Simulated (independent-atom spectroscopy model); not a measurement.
**X-ray fluorescence of Sr₃Ru₂O₇**

Material: Sr₃Ru₂O₇, density 6.161 g/cm³ (from a cell in the Crystallography Open Database). Simulated primary fluorescence of a thick homogeneous sample (Sherman equation, xraylib cascade cross sections); no secondary enhancement or detector response. Only a fixed set of main lines is modelled (Kα, Kβ; from Sc Lℓ, Lη, Lα, Lβ1-4,6,15, Lγ1-3; from Gd Mα and Mβ, which are rough), and Siegbahn partners within 80 eV are merged at their weighted mean. Lines under 1 keV or 0.3 % are left out.

Input settings:

```yaml
task: "xrf"
elements: ["Sr", "Ru", "O"]
counts: [3, 2, 7]
density: 6.161   # g/cm^3
photon_energy: 40.0   # keV
incidence_angle: 60   # deg
take_off_angle: 40   # deg
```

Conditions: 40 keV photons, incidence 60°, take-off 40° from the surface.

| energy (keV) | assignment | relative intensity | depth (μm) |
| --- | --- | --- | --- |
| 14.142 | Sr Kα1,2 | 100.0 | 33 |
| 15.832 | Sr Kβ1,3 | 19.9 | 41 |
| 16.085 | Sr Kβ2 | 2.6 | 42 |
| 19.150 | Ru Kα2 | 30.7 | 23 |
| 19.279 | Ru Kα1 | 59.2 | 23 |
| 21.649 | Ru Kβ1,3 | 20.1 | 30 |
| 22.074 | Ru Kβ2 | 3.4 | 31 |

The depth is the 1/e sampling depth of each line in this geometry.

No peak is listed for O: its lines are not excited, lie outside the range or fall under the cut.
